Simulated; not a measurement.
Each is relaxed and computed with DFT-PBEsol with PAW potentials. Which is the only metal?
A) SiC, CsCl type
B) SiO2, rutile
C) FeSi2, Cmce (Fe on 8f, Fe on 8d, Si on 16g, Si on 16g)
D) SiBi2O5, Cmc2_1 (Pearson symbol oS32)

A, SiC, CsCl type. SiC: metal; SiBi2O5: gap 2.70 eV; FeSi2: gap 0.74 eV (indirect); SiO2: gap 5.35 eV (direct). Constructed cells (a structure type filled with these elements, in neither database checked): SiC, CsCl type. Not the usual ambient phase: SiC, CsCl type; SiO2, rutile. Standing as an ambient phase not checked: SiBi2O5, Cmc2_1 (Pearson symbol oS32); FeSi2, Cmce (Fe on 8f, Fe on 8d, Si on 16g, Si on 16g). Unstable at this level: SiC, CsCl type. All cells were relaxed under the symmetry of their starts (and spin orders); stability against distortions was not tested throughout. Rows with no word on spin ran without spin polarisation. Spin–orbit coupling is left out wherever it is not named.

Potentials: the later of the program's two PAW sets.
